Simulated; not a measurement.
## Two states of TiFe

```
Fe Ti
1.0
     2.96837    0.00000    0.00000
     0.00000    2.96837    0.00000
     0.00000    0.00000    2.96837
Fe Ti
1 1
Direct
  0.50000 0.50000 0.50000
  0.00000 0.00000 0.00000
```

Level: r2SCAN; 500 eV; 8×8×8 Γ-centred mesh; methfessel-paxton occupations (width 0.1453 eV); the program, fixed geometry.

State A: no moments (collinear spin). State B: Fe1 up, Ti2 down (collinear spin).

Q: Which state is lower, and how do they differ?

A: State A is lower by 7.8 meV an atom at zero smearing. So small a gap isn't resolved on this mesh where a state is a metal.

| state | free energy (meV/atom) | largest moment in a small sphere (μB) | net moment (μB/cell) | gap on mesh (eV) | pressure (GPa) | largest force (eV/Å) |
| --- | --- | --- | --- | --- | --- | --- |
| A | 0.0 | 0.00 | 0.00 | metal | -6.0 | 0.00 |
| B | 7.9 | 1.80 | 0.54 | metal | 4.6 | 0.00 |

Origin: a known structure type with other elements, at an estimated volume, so it need not be a known compound.

Run times: of two timed runs behind this (inputs of 2 atoms), the shorter took 29 s of wall time and the longer 51 s, on one thread (processor not recorded). The program was a development build.
